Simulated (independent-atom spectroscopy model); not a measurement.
## X-ray reflectivity of Al / Co / ZrN / ZnO / MgO

Model calculation of the specular X-ray reflectivity by Parratt recursion with Névot-Croce roughness and Henke factors; no beam divergence or background; θ is the grazing angle of incidence, not 2θ. Photon energy 8047.8 eV; layers from the top.

```
layer  density (g/cm³)  thickness (nm)  roughness of its top (nm)
   Al              2.3            3.05                       0.84
   Co             7.72            10.8                       0.58
  ZrN             6.75            1.86                       0.24
  ZnO             5.02            2.33                       0.62
  MgO             3.58       substrate                       0.42
```

(θ (°), log₁₀ R): (0.100, -0.02), (0.150, -0.04), (0.200, -0.06), (0.250, -0.09), (0.300, -0.16), (0.350, -0.32), (0.400, -0.69), (0.450, -1.34), (0.500, -1.92), (0.550, -2.04), (0.600, -2.24), (0.650, -2.59), (0.700, -2.97), (0.750, -3.18), (0.800, -3.27), (0.850, -3.38), (0.900, -3.55), (0.950, -3.71), (1.000, -3.73), (1.050, -3.67), (1.100, -3.67), (1.150, -3.75), (1.200, -3.87), (1.250, -3.95), (1.300, -4.00), (1.350, -4.11), (1.400, -4.32), (1.450, -4.52), (1.500, -4.47), (1.550, -4.34), (1.600, -4.34), (1.650, -4.53), (1.700, -4.98), (1.750, -6.11), (1.800, -5.48), (1.850, -4.98), (1.900, -4.84), (1.950, -4.92), (2.000, -5.18), (2.050, -5.73), (2.100, -6.95), (2.150, -6.13), (2.200, -5.71), (2.250, -5.61), (2.300, -5.70), (2.350, -5.95), (2.400, -6.38), (2.450, -7.00), (2.500, -7.51), (2.550, -7.39)

The reflectivity stays below one half from 0.35° on. Away from its ends the grid shows 5 minima deeper than 0.02 in log₁₀ R, and log₁₀ R is -7.4 at 2.55°.
